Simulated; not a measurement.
**Is this TiGe₄ stable against decomposition?**

All numbers below come from an electronic-structure code, DFT PBE, scalar-relativistic, plane waves, PAW. Settings: cutoff 420 eV, Γ-centred meshes spaced at most about 0.3 Å⁻¹, and about 0.25 Å⁻¹ or finer for metals (2π included), Gaussian smearing. No spin polarisation.

Energies over the elements count from the elements' standard structures at the same level, with no fitted energy shifts.

All energies are static (0 K, no zero-point motion).

The competitors are the elements and 6 reference phases of this chemical system (from databases or known types: Ti3Ge, Ti5Ge3, Ti5Ge4, Ti6Ge5, TiGe, TiGe2), relaxed at the same level; other known phases may be missing.

The candidate was reached from: random cell.

```
CELL_PARAMETERS angstrom
4.91241 0.00000 0.00000
0.00000 4.91241 0.00000
0.00000 0.00000 4.91241
ATOMIC_POSITIONS crystal
Ti 0.00000 0.00000 0.00000
Ge 0.50000 0.00000 0.00000
Ge 0.00000 0.50000 0.00000
Ge 0.00000 0.00000 0.50000
Ge 0.50000 0.50000 0.50000
```

Task: Is it stable, and against what?

Result: Not stable. Its formation energy is 0.454 eV/atom. The lowest competing mixture at this composition is this:

```json
{"phase": "Ge", "space group": "-", "source": "element", "share of atoms": "0.4000", "ΔE_f (eV/atom)": "-0.0032"}
{"phase": "TiGe2", "space group": "Fddd (No. 70)", "source": "COD", "share of atoms": "0.6000", "ΔE_f (eV/atom)": "-0.424"}
```

The lowest database cell of Ge (-0.0032) lies slightly below the reference, hence the non-zero entry.

The mixture lies at -0.256 eV/atom, and the candidate lies 0.71 eV/atom above it. The candidate matches no cell in the subsets of the Crystallography Open Database and the Materials Project at hand. A phase this far over the hull is unlikely to be made.
